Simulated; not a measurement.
# Is this Ti₂Ge stable against decomposition?

Level of theory: DFT PBE, scalar-relativistic, plane waves, PAW. All cells share a 420 eV cutoff and Γ-centred k meshes spaced at most about 0.3 Å⁻¹ (about 0.25 or finer for metals, 2π included). No spin polarisation.

Formation energies are uncorrected and refer to the elements' standard structures at the same level.

All energies are static (0 K, no zero-point motion).

The competitors are the elements and 6 reference phases of this chemical system (from databases or known types: Ti3Ge, Ti5Ge3, Ti5Ge4, Ti6Ge5, TiGe, TiGe2), relaxed at the same level; other known phases may be missing.

The candidate was reached from: SrGe2 type (P-3m1).

```
CELL_PARAMETERS angstrom
2.99926 0.00000 0.00000
-1.49963 2.59744 0.00000
0.00000 0.00000 6.55757
ATOMIC_POSITIONS crystal
Ti 0.33333 0.66667 0.33273
Ti 0.66667 0.33333 0.66727
Ge 0.00000 0.00000 0.00000
```

Problem. Is it stable, and against what?

Solution. Not stable. Its formation energy is -0.237 eV/atom. The lowest competing mixture at this composition is this:

| phase | space group | source | share of atoms | ΔE_f (eV/atom) |
| --- | --- | --- | --- | --- |
| Ti | - | element | 0.1111 | -0.0055 |
| Ti5Ge3 | P6_3/mcm (No. 193) | COD | 0.8889 | -0.701 |

The lowest database cell of Ti (-0.0055) lies slightly below the reference, hence the non-zero entry.

The mixture lies at -0.624 eV/atom, and the candidate lies 0.39 eV/atom above it. The candidate matches no cell in the subsets of the Crystallography Open Database and the Materials Project at hand. A phase this far over the hull is unlikely to be made.
